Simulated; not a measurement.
Ti₂AlC:
```xyz
8
Lattice="3.0374 0.0000 0.0000 -1.5187 2.6305 0.0000 0.0000 0.0000 13.6307" Properties=species:S:1:pos:R:3 pbc="T T T"
Ti     0.0000     1.7536     1.1361
Ti     1.5187     0.8768    12.4945
Ti     1.5187     0.8768     7.9515
Ti     0.0000     1.7536     5.6792
Al     0.0000     1.7536    10.2230
Al     1.5187     0.8768     3.4077
C      0.0000     0.0000     0.0000
C      0.0000     0.0000     6.8153
```

Relaxed with PBEsol. Special points in fractions of this cell's reciprocal vectors: Γ (0.000, 0.000, 0.000); M (0.500, 0.000, 0.000); K (0.333, 0.333, 0.000); A (0.000, 0.000, 0.500); L (0.500, 0.000, 0.500); H (0.333, 0.333, 0.500).

Question: List the band energies nearest the Fermi level at these points for PBEsol (plane waves, PAW).

Answer: In eV from the Fermi level; about four levels below and three above (degenerate sets whole), none deeper than 8.9 eV; points with the same levels are listed once.

| k | below | above |
|---|---|---|
| Γ | -2.34 -2.34 -2.34 -2.34 -2.26 -1.37 | 0.40 0.72 0.92 0.92 |
| M | -1.34 -1.31 -0.72 -0.70 | 1.68 2.17 2.30 |
| K | -1.16 -1.16 -0.74 -0.74 -0.20 | 0.94 2.00 2.00 |
| A | -2.34 -2.34 -2.34 -2.34 -1.80 -1.80 | 0.58 0.58 0.93 0.93 0.93 0.93 |
| L | -1.31 -1.31 -0.71 -0.71 | 1.94 1.94 2.41 2.41 |
| H | -1.21 -1.21 -0.69 -0.69 | 0.36 0.36 1.83 1.83 |

Space group P6_3/mmc. The first step of the workflow began from a Materials Project structure, measured or hypothetical; the Crystallography Open Database copy checked does not list it. Its standing as an ambient phase is unchecked. The PBEsol relaxation kept the symmetry of its start; whether a distortion lowers the energy is not shown. The run is not spin-polarised.

Potentials: the earlier of the program's two PAW sets. The files were generated under PBE; for other functionals the program regenerates the frozen cores, and for LDA and PBEsol the local potential too.
